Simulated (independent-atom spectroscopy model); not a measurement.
**X-ray reflectivity of MoSe₂ / Cr / GaAs**

Simulated: specular X-ray reflectivity by Parratt recursion with Névot-Croce roughness and Henke factors; no beam divergence or background; θ is the grazing angle of incidence, not 2θ. Photon energy 8047.8 eV; layers from the top.

```
layer  density (g/cm³)  thickness (nm)  roughness of its top (nm)
MoSe₂             6.22            3.21                       0.71
   Cr             6.16            2.06                       0.41
 GaAs             5.32       substrate                       0.57
```

(θ (°), log₁₀ R): (0.100, -0.02), (0.150, -0.02), (0.200, -0.04), (0.250, -0.06), (0.300, -0.13), (0.350, -0.72), (0.400, -1.04), (0.450, -1.30), (0.500, -1.53), (0.550, -1.76), (0.600, -1.99), (0.650, -2.22), (0.700, -2.48), (0.750, -2.74), (0.800, -3.03), (0.850, -3.32), (0.900, -3.59), (0.950, -3.77), (1.000, -3.84), (1.050, -3.84), (1.100, -3.83), (1.150, -3.83), (1.200, -3.86), (1.250, -3.91), (1.300, -3.99), (1.350, -4.09), (1.400, -4.21), (1.450, -4.35), (1.500, -4.51), (1.550, -4.70), (1.600, -4.91), (1.650, -5.13), (1.700, -5.37), (1.750, -5.59), (1.800, -5.77), (1.850, -5.89), (1.900, -5.95), (1.950, -5.99), (2.000, -6.04), (2.050, -6.11)

The reflectivity stays below one half from 0.35° on. Away from its ends the grid shows no minima deeper than 0.02 in log₁₀ R, and log₁₀ R is -6.1 at 2.05°.
